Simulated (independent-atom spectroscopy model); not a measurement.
**Ce₂WC₂: ion backscattering**

Material: Ce₂WC₂, density 9.666 g/cm³ (from a DFT-relaxed cell). Simulated ion backscattering from a thin film (Rutherford cross sections with L'Ecuyer screening, mean atomic weights, no energy loss or resonances); ideal resolution, and atoms about as light as the ion give no peak.

Conditions: 2 MeV ⁴He ions, scattering angle 165°.

```tsv
energy (keV)	assignment	relative intensity	kinematic factor	cross section (b/sr)
512	C	0.86	0.2559	0.0384
1787	Ce	100.0	0.8937	4.45
1836	W	81.1	0.9179	7.22
```

Question: How do the shares of the listed intensity compare with the atomic fractions?

Answer: Ce: 55.0 % of the intensity, 40.0 % of the atoms; W: 44.6 % of the intensity, 20.0 % of the atoms; C: 0.5 % of the intensity, 40.0 % of the atoms. The Rutherford cross section grows roughly as Z².
